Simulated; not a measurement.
MoS:
```
MoS
1.0
    2.97051     0.00000     0.00000
    0.00000     2.97051     0.00000
    0.00000     0.00000     2.97051
Mo S
1 1
Direct
  0.00000   0.00000   0.00000
  0.50000   0.50000   0.50000
```

Relaxed with PBEsol. Special points in fractions of this cell's reciprocal vectors: Γ (0.000, 0.000, 0.000); X (0.000, 0.500, 0.000); M (0.500, 0.500, 0.000); R (0.500, 0.500, 0.500).

Question: List the band energies nearest the Fermi level at these points for PBEsol in a plane-wave PAW code.

Answer: In eV from the Fermi level; about four levels below and three above (degenerate sets whole), none deeper than 8.9 eV; points with the same levels are listed once.

| k | below | above |
|---|---|---|
| Γ | -4.39 -4.39 -2.38 -2.38 -2.38 | 0.83 0.83 0.83 |
| X | -4.39 -4.39 -3.13 | 1.38 2.39 4.45 4.45 |
| M | -3.70 -1.26 -1.26 -1.08 | 0.57 2.94 5.92 |
| R | -8.62 -8.62 -8.62 | 3.08 3.08 3.23 3.23 3.23 |

Space group Pm-3m (CsCl type). A made-up cell: these elements were put on the sites of a structure type; neither database checked (COD, Materials Project) lists it. Its standing as an ambient phase is unchecked. The cell was relaxed with PBEsol under the symmetry of its start; whether a distortion lowers the energy is not shown. No spin polarisation was allowed. Spin–orbit coupling is left out wherever it is not named.

Potentials: the earlier of the program's two PAW sets. The files were generated under PBE; for other functionals the program regenerates the frozen cores, and for LDA and PBEsol the local potential too.
